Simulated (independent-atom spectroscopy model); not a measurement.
**X-ray reflectivity of NiO / Al₂O₃ / SrTiO₃**

Simulated: specular X-ray reflectivity by Parratt recursion with Névot-Croce roughness and Henke factors; no beam divergence or background; θ is the grazing angle of incidence, not 2θ. Photon energy 10000 eV; layers from the top.

```csv
layer,density (g/cm³),thickness (nm),roughness of its top (nm)
NiO,5.99,2.15,0.55
Al₂O₃,3.82,6.08,0.72
SrTiO₃,5.12,substrate,0.31
```

```
θ (°)  log₁₀ R
  0.1    -0.02
 0.15    -0.04
  0.2    -0.06
 0.25    -0.25
  0.3    -1.61
 0.35    -1.66
  0.4    -1.70
 0.45    -1.83
  0.5    -2.01
 0.55    -2.24
  0.6    -2.49
 0.65    -2.72
  0.7    -2.87
 0.75    -2.94
  0.8    -2.99
 0.85    -3.06
  0.9    -3.18
 0.95    -3.34
    1    -3.56
 1.05    -3.83
  1.1    -4.08
 1.15    -4.23
  1.2    -4.26
 1.25    -4.27
  1.3    -4.33
 1.35    -4.46
  1.4    -4.67
 1.45    -4.98
  1.5    -5.38
 1.55    -5.67
  1.6    -5.56
 1.65    -5.40
  1.7    -5.35
 1.75    -5.40
  1.8    -5.57
 1.85    -5.86
  1.9    -6.33
 1.95    -6.89
    2    -6.66
 2.05    -6.32
  2.1    -6.18
 2.15    -6.17
  2.2    -6.28
 2.25    -6.51
  2.3    -6.91
 2.35    -7.69
  2.4    -8.77
 2.45    -7.49
  2.5    -7.15
 2.55    -7.04
  2.6    -7.07
 2.65    -7.22
  2.7    -7.48
 2.75    -7.88
  2.8    -8.37
 2.85    -8.33
  2.9    -8.04
 2.95    -7.89
    3    -7.86
 3.05    -7.93
```

The reflectivity stays below one half from 0.3° on. Away from its ends the grid shows 4 minima deeper than 0.02 in log₁₀ R, and log₁₀ R is -7.9 at 3.05°.
